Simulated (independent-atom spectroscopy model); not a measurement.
## Ion backscattering of V₆FeNi

Material: V₆FeNi, density 7.031 g/cm³ (from a DFT-relaxed cell). Simulated ion backscattering from a thin film (Rutherford cross sections with L'Ecuyer screening, mean atomic weights, no energy loss or resonances); ideal resolution, and atoms about as light as the ion give no peak.

Conditions: 2 MeV ⁷Li ions, scattering angle 170°.

| energy (keV) | assignment | relative intensity | kinematic factor | cross section (b/sr) |
| --- | --- | --- | --- | --- |
| 1154 | V | 100.0 | 0.5768 | 1.50 |
| 1211 | Fe | 21.4 | 0.6057 | 1.93 |
| 1242 | Ni | 24.9 | 0.6208 | 2.24 |
